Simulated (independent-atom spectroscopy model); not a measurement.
**X-ray reflectivity of Rh / BaTiO₃ / Al₂O₃ / V / MgO**

Simulated: specular X-ray reflectivity by Parratt recursion with Névot-Croce roughness and Henke factors; no beam divergence or background; θ is the grazing angle of incidence, not 2θ. Photon energy 10000 eV; layers from the top.

```tsv
layer	density (g/cm³)	thickness (nm)	roughness of its top (nm)
Rh	11.02	4.99	0.81
BaTiO₃	5.72	33.9	0.93
Al₂O₃	3.65	13.2	0.5
V	5.83	6.84	0.62
MgO	3.58	substrate	0.2
```

```tsv
θ (°)	log₁₀ R
0.06	-0.01
0.07	-0.01
0.08	-0.01
0.09	-0.01
0.1	-0.02
0.11	-0.02
0.12	-0.02
0.13	-0.02
0.14	-0.02
0.15	-0.03
0.16	-0.03
0.17	-0.03
0.18	-0.03
0.19	-0.04
0.2	-0.04
0.21	-0.04
0.22	-0.05
0.23	-0.06
0.24	-0.07
0.25	-0.08
0.26	-0.10
0.27	-0.16
0.28	-0.24
0.29	-0.21
0.3	-0.26
0.31	-0.39
0.32	-0.41
0.33	-0.38
0.34	-0.44
0.35	-0.56
0.36	-0.57
0.37	-0.54
0.38	-0.61
0.39	-0.76
0.4	-0.86
0.41	-0.79
0.42	-0.73
0.43	-0.78
0.44	-0.94
0.45	-1.13
0.46	-1.16
0.47	-1.09
0.48	-1.08
0.49	-1.15
0.5	-1.27
0.51	-1.37
0.52	-1.42
0.53	-1.47
0.54	-1.55
0.55	-1.63
```

The reflectivity stays below one half from 0.31° on. Away from its ends the grid shows 5 minima deeper than 0.02 in log₁₀ R, and log₁₀ R is -1.6 at 0.55°.
